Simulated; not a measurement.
Question: NbGa$_{3}$ in space group I4/mmm (No. 139; Ga on 2b, Ga on 4d, Nb on 2a) is relaxed with DFT-PBE with PAW potentials. What lattice parameters of the conventional cell result?

Answer: a = 3.825 Å, c = 8.801 Å.

The measured cell (COD 8107412, doi:10.1515/ncrs-2023-0007; 293 K, pressure taken as ambient) has 15.65 Å³ per atom; the computed volume differs by 2.8 %, which includes thermal expansion and zero-point motion.

The workflow started from an entry of the Crystallography Open Database (COD, 293 K). Its standing as an ambient phase is unchecked. The PBE relaxation kept the symmetry of its start; whether a distortion lowers the energy is not shown. The run is not spin-polarised. Axis ratios of metals converge slowly with the k-mesh, so a and c are less sure than the volume.

Potentials: the later of the program's two PAW sets.
